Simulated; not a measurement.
Q: Each is relaxed and computed with DFT-PBE with PAW potentials. Which is the only one with a gap?
(A) SnGe3, P-4m2 (Ge on 2g, Ge on 1a, Sn on 1c)
(B) BeSnN2, R-3m (Sn on 3b, Be on 3a, N on 6c)
(C) SnC, rock salt
(D) SnGe, CsCl type

A: B, BeSnN2, R-3m (Sn on 3b, Be on 3a, N on 6c). BeSnN2: gap 1.23 eV (indirect); SnC: metal; SnGe: metal; SnGe3: metal. Constructed cells (a structure type filled with these elements, in neither database checked): SnC, rock salt; SnGe, CsCl type. Typed or built starts, not in the databases checked: BeSnN2, R-3m (Sn on 3b, Be on 3a, N on 6c); SnGe3, P-4m2 (Ge on 2g, Ge on 1a, Sn on 1c). All cells were relaxed under the symmetry of their starts (and spin orders); stability against distortions was not tested throughout. Spin–orbit coupling is left out wherever it is not named.

Potentials: the earlier of the program's two PAW sets.
